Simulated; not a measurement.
A run. Input:

Input:
```yaml
crystal:
  lattice:
    - [1.3988239955, 0.8076114103, 4.2744903782]
    - [-1.3988239955, 0.8076114103, 4.2744903782]
    - [0.0, -1.6152228207, 4.2744903782]
  atoms:
    - { symbol: Cu, position: [0.5, 0.5, 0.5] }
    - { symbol: Au, position: [0.0, 0.0, 0.0] }
kpoints:
  mp_grid: { grid: [17, 17, 17] }
basis: { xc_grid: 2 }
hamiltonian:
  xc: pbesol
  pseudopotentials: { kind: paw }
scf:
  occupations: { method: gaussian, width: 0.1 }
relax:
  f_tol: 0.002
  max_steps: 60
  cell: { stress_tol: 0.015 }
output: { eigenvalues: true }
```

Output (shortened):

```
basis.fft_grid_basis auto: the FFT boxes are laid along the combinations [[1, 0, -1], [0, 1, -1], [0, 0, 1]] of the cell's own vectors, 2.798, 2.798 and 4.569 …
Pseudopotential: Cu, paw, valence charge 19
Pseudopotential: Au, paw, valence charge 19
Functional definition: PBEsol
Crystal: 2 atoms, lattice volume = 28.974 Å³
Basis set: ecut = 420 eV, 561 PW (Γ), FFT grids on a1−a3, a2−a3, a3, exchange–correlation on 40×40×64 points (8 copies of the dense FFT grid, shifted against one another)
Bands: 23, of which v1, the nominal top of the filled ones, is band 19 counted from 1 (18 counted from 0)
Symmetry: 12 space group operations
Space group: R-3m (ITA 166), of the structure as read, at distance tolerance 3.1e-5 Å
k-points: 489 of 4913
SCF 1 converged in 8 iterations: F = -19595.823224 eV  dr2 = 2.11e-9
relax step   1: F+E_penalty+E_count = -19595.82322402 eV  Δ(F+E_penalty+E_count) = +0.000e0 eV  max|allowed force component| = 0.0 eV/Å  Δτ_max = 0.0000 Å  P = -0.004 GPa  Ω = 28.974 Å³  (8 SCF iters, dr2 threshold 1.00e-7 eV, accepted)
Crystal: 2 atoms, lattice volume = 28.999 Å³
SCF 2 converged in 6 iterations: F = -19595.823716 eV  dr2 = 2.29e-9
relax step   2: F+E_penalty+E_count = -19595.82371592 eV  Δ(F+E_penalty+E_count) = -4.919e-4 eV  max|allowed force component| = 0.0 eV/Å  Δτ_max = 0.0000 Å  P = -0.133 GPa  Ω = 28.999 Å³  energy of the carried Pulay correction = -1.021e-5 eV  (6 SCF iters, …
Crystal: 2 atoms, lattice volume = 28.720 Å³
SCF 3 converged in 6 iterations: F = -19595.822926 eV  dr2 = 6.26e-8
relax step   3: F+E_penalty+E_count = -19595.82292637 eV  Δ(F+E_penalty+E_count) = +7.895e-4 eV  max|allowed force component| = 0.0 eV/Å  Δτ_max = 0.0000 Å  P = +1.639 GPa  Ω = 28.720 Å³  energy of the carried Pulay correction = +1.275e-4 eV  (6 SCF iters, …
Crystal: 2 atoms, lattice volume = 28.987 Å³
SCF 4 converged in 10 iterations: F = -19595.824175 eV  dr2 = 1.07e-12
relax step   4: F+E_penalty+E_count = -19595.82417463 eV  Δ(F+E_penalty+E_count) = -4.587e-4 eV  max|allowed force component| = 0.0 eV/Å  Δτ_max = 0.0000 Å  P = +0.004 GPa  Ω = 28.987 Å³  energy of the carried Pulay correction = -1.163e-6 eV  (10 SCF iters, accepted)
Crystal: 2 atoms, lattice volume = 28.991 Å³
SCF 5 converged in 6 iterations: F = -19595.824209 eV  dr2 = 1.05e-9
relax step   5: F+E_penalty+E_count = -19595.82420914 eV  Δ(F+E_penalty+E_count) = -3.451e-5 eV  max|allowed force component| = 0.0 eV/Å  Δτ_max = 0.0000 Å  P = +0.015 GPa  Ω = 28.991 Å³  energy of the carried Pulay correction = -1.600e-6 eV  (6 SCF iters, …
Crystal: 2 atoms, lattice volume = 28.994 Å³
Basis set: ecut = 420 eV, 567 PW (Γ), FFT grids on a1−a3, a2−a3, a3, exchange–correlation on 40×40×64 points (8 copies of the dense FFT grid, shifted against one another)
SCF 6 converged in 6 iterations: F = -19595.824208 eV  dr2 = 6.05e-11
relax step   6: F+E_penalty+E_count = -19595.82420827 eV  Δ(F+E_penalty+E_count) = +8.705e-7 eV  max|allowed force component| = 0.0 eV/Å  Δτ_max = 0.0000 Å  P = +0.000 GPa  Ω = 28.994 Å³  energy of the carried Pulay correction = -3.044e-6 eV  (6 SCF iters, …
Crystal: 2 atoms, lattice volume = 28.994 Å³
SCF 7 converged in 7 iterations: F = -19595.824203 eV  dr2 = 2.56e-13
relax step   7: F+E_penalty+E_count = -19595.82420326 eV  Δ(F+E_penalty+E_count) = +5.002e-6 eV  max|allowed force component| = 0.0 eV/Å  Δτ_max = 0.0000 Å  P = +0.001 GPa  Ω = 28.994 Å³  stress off target by 5.71e-3 GPa  SCF on the basis re-selected at this …
SCF converged after 7 iterations
Free energy (F): -19595.824203 eV
Harris-Foulkes:  -19595.824203 eV  (|F-HF|=3.64e-12)
Internal energy: -19595.819723 eV  (E = F + TS)
E sigma→0 (E₀):  -19595.821963 eV
Entropy (-TS):   -0.004480 eV (-2.240 meV/atom)
Fermi energy:    18.909184 eV
--- Per-component energies (eV) ---
  E_band       = -559.795590
  E_kinetic    = 904.998069
  E_local      = -5893.905028  (includes V_loc(G=0)·N_el)
  E_nonlocal   = 472.802269
  E_hartree    = 2582.970012
  E_xc         = -315.511870
  E_vxc        = -389.882682  (∫ρ·V_xc dr)
  E_paw        = -11195.572247  (= ΣΔE_a)
  E_vpaw       = -819.749805  (= ΣTr[D̂ρ^β])
  E_aug_tail   = 0.001574  (compensation charges beyond the density's cutoff)
  E_ewald      = -6152.118184
  E_core_change = 0.515681  (= ΣΔE_core)
  E_smearing   = -0.004480  (= −TS)
  E_closure    = 0.000000  (closes the sum)
  Σ components = -19595.824203   (vs F -19595.824203, Δ=0.00e0)
--- Forces (eV/Å), atoms counted from 1 ---
  atom   1  Cu     0.00000000     0.00000000     0.00000000
  atom   2  Au     0.00000000     0.00000000     0.00000000
  max |Σ_I F_I| component: 0.0 eV/Å
--- Stress (GPa, compression-positive) ---
       -0.001238       0.000000       0.000000
        0.000000      -0.001238       0.000000
        0.000000       0.000000       0.005706
  P = ⅓ Tr σ = 0.0011 GPa (0.011 kbar)
--- Band table (eV; the first three rows and the last of 489) ---
  k-point 0: bands = ["-93.0758", "-86.9776", "-50.6295", "-50.5908", "-50.5908", "-38.3979", "-38.2521", "-38.2521", "8.9340", "12.0656", "13.9407", "13.9407", "15.1042", "15.1042", "16.0510", "16.6792", "16.6792", "17.3629", "17.3629", "18.4821", "23.6126", …
  k-point 1: bands = ["-93.0757", "-86.9772", "-50.6294", "-50.5916", "-50.5910", "-38.3970", "-38.2598", "-38.2541", "9.0488", "12.1344", "13.8908", "14.0153", "15.0018", "15.1078", "16.0679", "16.6555", "16.6929", "17.0400", "17.3424", "18.9563", "23.6551", …
  k-point 2: bands = ["-93.0755", "-86.9761", "-50.6291", "-50.5941", "-50.5916", "-38.3945", "-38.2819", "-38.2596", "9.3855", "12.3294", "13.7620", "14.2325", "14.7125", "15.1187", "16.1093", "16.5579", "16.6532", "16.7338", "17.2841", "19.8009", "23.8090", …
  k-point 488: bands = ["-93.0757", "-86.9773", "-50.6290", "-50.5916", "-50.5910", "-38.3985", "-38.2599", "-38.2541", "10.2790", "12.4187", "13.9593", "14.0162", "14.1616", "15.5073", "15.6701", "16.2372", "16.3153", "16.3470", "16.7716", "16.8214", …
--- Relaxed structure (6 steps of the walk, 5 accepted, 1 SCFs on fresh bases) ---
  F+E_penalty+E_count = -19595.82420326 eV   max|allowed force component| = 0.0 eV/Å   (the final SCF, on the basis selected at the relaxed cell)
  cell:  # Å, volume = 28.9942 Å³
    - [1.4074357443174765, 0.8125834058323212, 4.22535486655245]
    - [-1.4074357443174765, 0.8125834058323212, 4.22535486655245]
    - [0.0, -1.6251668117140678, 4.225354866542944]
  atoms:
    - { symbol: Cu, position: [0.49999999999999994, 0.49999999999999994, 0.49999999999999994] }
    - { symbol: Au, position: [0.0, 0.0, 0.0] }
```

Cost: around 80 core-seconds (rough) on shared cores.

The first step of the workflow began from a Materials Project structure, measured or hypothetical; the Crystallography Open Database copy checked does not list it. It is not the phase usual at ambient conditions (space group No. 123). Symmetry was held in the PBEsol relaxation; whether a distortion lowers the energy is not shown. The run is not spin-polarised. Spin–orbit coupling is left out wherever it is not named.

Potentials: the later of the program's two PAW sets.

The program is a plane-wave DFT code.
